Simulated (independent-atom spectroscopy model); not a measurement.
X-ray reflectivity of SiO₂ / GaN

Calculated: specular X-ray reflectivity by Parratt recursion with Névot-Croce roughness and Henke factors; no beam divergence or background; θ is the grazing angle of incidence, not 2θ. Photon energy 8047.8 eV; layers from the top.

```tsv
layer	density (g/cm³)	thickness (nm)	roughness of its top (nm)
SiO₂	2.19	2.1	0.6
GaN	6.15	substrate	0.59
```

(θ (°), log₁₀ R): (0.100, -0.01), (0.150, -0.01), (0.200, -0.01), (0.250, -0.02), (0.300, -0.04), (0.350, -0.52), (0.400, -1.15), (0.450, -1.55), (0.500, -1.88), (0.550, -2.17), (0.600, -2.44), (0.650, -2.70), (0.700, -2.95), (0.750, -3.20), (0.800, -3.46), (0.850, -3.72), (0.900, -3.99), (0.950, -4.27), (1.000, -4.53), (1.050, -4.75), (1.100, -4.88), (1.150, -4.92), (1.200, -4.90), (1.250, -4.87), (1.300, -4.85), (1.350, -4.83), (1.400, -4.83), (1.450, -4.85), (1.500, -4.87), (1.550, -4.90), (1.600, -4.94), (1.650, -4.99), (1.700, -5.05), (1.750, -5.12), (1.800, -5.19), (1.850, -5.26), (1.900, -5.34), (1.950, -5.43), (2.000, -5.52), (2.050, -5.62), (2.100, -5.72), (2.150, -5.83), (2.200, -5.94), (2.250, -6.06), (2.300, -6.19), (2.350, -6.31), (2.400, -6.45), (2.450, -6.59), (2.500, -6.74), (2.550, -6.89)

The reflectivity stays below one half from 0.35° on. Away from its ends the grid shows 1 minimum deeper than 0.02 in log₁₀ R, and log₁₀ R is -6.9 at 2.55°.
